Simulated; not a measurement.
## Data sheet: La$_{2}$C (DFT)

La$_{2}$C:
```cif
data_CLa2
_chemical_formula_sum 'La2 C1'
_space_group_name_H-M_alt 'P 1'
_space_group_IT_number 1
_cell_length_a 7.17135
_cell_length_b 7.17135
_cell_length_c 7.17135
_cell_angle_alpha 29.602
_cell_angle_beta 29.602
_cell_angle_gamma 29.602
loop_
_space_group_symop_operation_xyz
  'x, y, z'
loop_
_atom_site_label
_atom_site_type_symbol
_atom_site_fract_x
_atom_site_fract_y
_atom_site_fract_z
_atom_site_occupancy
La1 La 0.73666 0.73666 0.73666 1
La2 La 0.26334 0.26334 0.26334 1
C1 C 0.00000 0.00000 0.00000 1
```

Space group R-3m (No. 166); conventional cell a = 3.664 Å, b = 3.664 Å, c = 20.557 Å, α = 90.00°, β = 90.00°, γ = 120.00°.

Method: PBEsol in a plane-wave PAW code. Structure relaxed to zero pressure with the same functional. Other levels are named where they apply.

Cell and energy:

```json
{
  "volume_per_atom": "26.56 Å³",
  "density": "6.04 g/cm³",
  "Formation energy from the elements (no fitted shifts)": "-0.12 eV/atom"
}
```

Electronic structure:

```json
{
 "electronic_character": "metallic (no gap)",
 "Density of states at the Fermi level": "0.61 states/eV per atom (mean over ±0.08 eV)"
}
```

Mechanics:

```json
{
 "Bulk modulus (Birch–Murnaghan fit)": "33.8 GPa",
 "Pressure derivative B′": "4.8"
}
```

Phonons:

```json
{
 "highest_zone_centre_frequency": "355 cm⁻¹",
 "zone_centre_stability": "no imaginary mode at Γ"
}
```

The start of the workflow was typed in or built on a structure type; neither database checked (COD, Materials Project) lists it. Whether it is the stable phase at ambient conditions was not checked. The PBEsol relaxation kept the symmetry of its start. The volume moved by -20 % from the start of the relaxation. As this level gives no gap, phonon frequencies hold no LO–TO term and depend on the k-mesh and smearing (Fermi–Dirac, 0.1 eV here). The references are the lowest solids computed at this level, not always the standard phases. Scalar-relativistic: spin–orbit coupling is off unless named, which matters more the heavier the elements.

Potentials: the earlier of the program's two PAW sets. The files were generated under PBE; for other functionals the program regenerates the frozen cores, and for LDA and PBEsol the local potential too.
